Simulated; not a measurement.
## How much do the gradients of MgNb4VO12 depend on the method?

Cell: a computed structure from the Materials Project (it need not be an observed phase), taken as it stands.

```yaml
crystal:
  lattice:
    - [5.29412, 0.00000, 0.00000]
    - [0.01854, 5.73411, 0.00000]
    - [0.04245, 0.70954, 7.63556]
  atoms:
    - { symbol: Mg, position: [0.00088, 0.41845, 0.21352] }
    - { symbol: Nb, position: [0.98434, 0.98618, 0.01455] }
    - { symbol: Nb, position: [0.51045, 0.51188, 0.49296] }
    - { symbol: Nb, position: [0.01712, 0.98820, 0.51241] }
    - { symbol: Nb, position: [0.49099, 0.50996, 0.99380] }
    - { symbol: V, position: [0.00031, 0.41284, 0.70704] }
    - { symbol: O, position: [0.70695, 0.24923, 0.57789] }
    - { symbol: O, position: [0.91061, 0.06274, 0.26928] }
    - { symbol: O, position: [0.68646, 0.83831, 0.97274] }
    - { symbol: O, position: [0.81811, 0.71715, 0.57795] }
    - { symbol: O, position: [0.17785, 0.71303, 0.08633] }
    - { symbol: O, position: [0.63957, 0.52842, 0.26250] }
    - { symbol: O, position: [0.36940, 0.53310, 0.76177] }
    - { symbol: O, position: [0.81520, 0.35495, 0.96190] }
    - { symbol: O, position: [0.18359, 0.35973, 0.45699] }
    - { symbol: O, position: [0.28822, 0.25589, 0.07698] }
    - { symbol: O, position: [0.09650, 0.05506, 0.76990] }
    - { symbol: O, position: [0.31535, 0.83749, 0.46910] }
```

Atom numbers follow the list; atoms alike are taken as one site, whose name carries the number of the first.

First run. All values are calculated (DFT, PBE, plane waves and PAW, scalar-relativistic, collinear spin, 420 eV cutoff, Γ-centred 5×4×3 k-points, Fermi–Dirac smearing 0.02 eV), not measured. Start moments as typed (μB): 3 on each V, none on the rest.

```tsv
site	atom	V_zz (10²¹ V/m²)	η	m (μB)
Mg	1	0.93	0.33	0.00
Nb2	2	4.59	0.98	0.02
Nb3	3	-5.54	0.86	0.06
Nb4	4	5.03	0.74	0.05
Nb5	5	-5.99	0.82	0.05
V	6	1.61	0.48	1.94
O7	7	-3.65	0.37	0.00
O8	8	3.78	0.54	0.01
O10	10	-2.87	0.18	0.00
O13	13	-2.40	0.20	-0.01
O14	14	-3.09	0.24	0.00
O15	15	-2.75	0.36	0.00
O16	16	-2.73	1.00	0.01
O17	17	-4.02	0.39	0.01
```

Second run. The same atoms and settings, except that a Hubbard term is added (U = 4.1 eV on V d).

**Question.** Given the first result, estimate the second.

**Answer.** 

| site | atom | V_zz | η | change of V_zz | m (μB) |
| --- | --- | --- | --- | --- | --- |
| Mg | 1 | 0.87 | 0.35 | -0.06 | 0.00 |
| Nb2 | 2 | 4.57 | 0.99 | -0.02 | 0.01 |
| Nb3 | 3 | -5.74 | 0.88 | -0.20 | 0.01 |
| Nb4 | 4 | 5.21 | 0.70 | +0.18 | 0.01 |
| Nb5 | 5 | -6.24 | 0.75 | -0.25 | 0.02 |
| V | 6 | 1.40 | 0.79 | -0.21 | 2.18 |
| O7 | 7 | -3.28 | 0.19 | +0.37 | 0.00 |
| O8 | 8 | 3.88 | 0.53 | +0.10 | 0.00 |
| O10 | 10 | -2.49 | 0.67 | +0.38 | 0.00 |
| O13 | 13 | -2.12 | 0.50 | +0.28 | -0.01 |
| O14 | 14 | -2.77 | 0.50 | +0.32 | 0.00 |
| O15 | 15 | -2.57 | 0.56 | +0.18 | 0.00 |
| O16 | 16 | 2.76 | 0.97 | – | 0.01 |
| O17 | 17 | -3.54 | 0.93 | +0.48 | 0.00 |

The largest change of V_zz along a kept axis is on O17, from -4.02 to -3.54. In per cent, |V_zz| changes by -6 on Mg, 0 to +4 on Nb, -13 on V, -13 to +3 on O (all sites that start above 0.5, bar those whose gradient vanishes or changes sign or whose main axis turns by over 40°). Where |V_zz| stays above 0.1 and the axes keep their order, η moves most on O17, from 0.39 to 0.93. On O7 V_xx and V_yy change places (or their axes turn by over 50°), so the two values of η hide a larger change. On O16 the largest principal value lies along another axis in the second run, so the two V_zz can't be compared directly. The table leaves out 4 of the 18 sites, with |V_zz| up to 2.56; their tensors move by 0.13 at most along any direction. The statements above cover all sites.

The largest force is 0.6 eV/Å, so the atoms aren't at the calculated equilibrium and relaxing them would move these values. All moments are parallel here, as the start or the cell imposes; many such compounds order antiparallel, where fields and spin densities carried over to other atoms largely cancel. The magnetic order is the one that the run reached from its start moments, not necessarily the measured one.
For the first run: At this cell the PBE pressure is -5 GPa, so with PBE the cell would shrink if it were relaxed. The entry's cell may itself be off. Without spin–orbit coupling (the program notes it for Nb) the gradients can shift by some per cent, and by up to a factor of two, as the program warns. With a gap of 0.5 eV on this mesh, small gradients can still move by 0.1 × 10²¹ V/m² or more as the k-mesh gets denser.
For the second run: Without spin–orbit coupling (the program notes it for Nb) the gradients can shift by some per cent, and by up to a factor of two, as the program warns.

Of two timed runs behind this (inputs of 18 atoms), the shorter took 4.6 min of wall time and the longer 4.8 min, on 2 threads of Intel Xeon at 2.5 GHz (Skylake/Cascade Lake). Launch command: `dft run input.yaml --threads 2 --pin off --max-ram 5120MiB --backend cpu --events-out ev --progress --plain --runs-dir out`. The hosts were shared, and the program was a development build.
